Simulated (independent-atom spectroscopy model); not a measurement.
## Electron backscattering and penetration of Pb₃SO₆

Material: Pb₃SO₆, density 7.506 g/cm³ (from a DFT-relaxed cell). Monte Carlo simulation with 6000 electron tracks, free-atom Dirac elastic cross sections and the Joy-Luo stopping power; no straggling, secondaries or channelling.

Input settings:

```yaml
task: "sem"
elements: ["Pb", "S", "O"]
counts: [3, 1, 6]
density: 7.506   # g/cm^3
beam_energy: [2, 10, 15]   # keV
tilt: 0   # deg
```

Beam tilt 0° from the normal.

```
beam (keV)  backscatter coefficient  mean exit energy / beam energy  depth holding 99 % of tracks (nm)  median deposition depth (nm)  radius holding 90 % of exits (nm)
         2                     0.37                            0.71                                 48                            14                                 21
        10                     0.41                            0.75                                450                           130                                220
        15                     0.42                            0.76                                840                           250                                420
```

Run: 0.80 s of CPU time on 1 thread of Intel(R) Xeon(R) Processor @ 2.60GHz (shared host), peak memory 0.87 GiB.
